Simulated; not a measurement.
**Is this TaIn stable against decomposition?**

All numbers below come from DFT PBE, scalar-relativistic, plane waves, PAW. Settings: cutoff 420 eV, Γ-centred meshes spaced at most about 0.3 Å⁻¹, and about 0.25 Å⁻¹ or finer for metals (2π included), Gaussian smearing. No spin polarisation.

Energies over the elements count from the elements' standard structures at the same level, with no fitted energy shifts.

All energies are static (0 K, no zero-point motion). These runs have no spin–orbit coupling, which can matter for Ta.

The only competitors are the elements: no database compound of this system was among the rivals.

The candidate was reached from: NbTc type (Cmmm).

```cif
data_structure
_symmetry_space_group_name_H-M 'Cmmm'
_symmetry_Int_Tables_number 65
_cell_length_a 3.7919
_cell_length_b 4.5124
_cell_length_c 4.6212
_cell_angle_alpha 90.000
_cell_angle_beta 90.000
_cell_angle_gamma 90.000
_cell_volume 79.07
loop_
_atom_site_label
_atom_site_type_symbol
_atom_site_symmetry_multiplicity
_atom_site_Wyckoff_symbol
_atom_site_fract_x
_atom_site_fract_y
_atom_site_fract_z
_atom_site_occupancy
Ta1 Ta 2 a 0.00000 0.00000 0.00000 1
In1 In 2 c 0.50000 0.00000 0.50000 1
```

Problem. Is it stable, and against what?

Solution. Not stable. Its formation energy is 0.239 eV/atom. The lowest competing mixture at this composition is this:

```json
{"phase": "Ta", "space group": "-", "source": "element", "share of atoms": "0.5000", "ΔE_f (eV/atom)": "-0.0011"}
{"phase": "In", "space group": "-", "source": "element", "share of atoms": "0.5000", "ΔE_f (eV/atom)": "-0.0017"}
```

The lowest database cells of Ta (-0.0011) and In (-0.0017) lie slightly below the reference, hence the non-zero entries.

The mixture lies at -0.001 eV/atom, and the candidate lies 0.24 eV/atom above it. The candidate matches no cell in the subsets of the Crystallography Open Database and the Materials Project at hand. A phase this far over the hull is unlikely to be made.
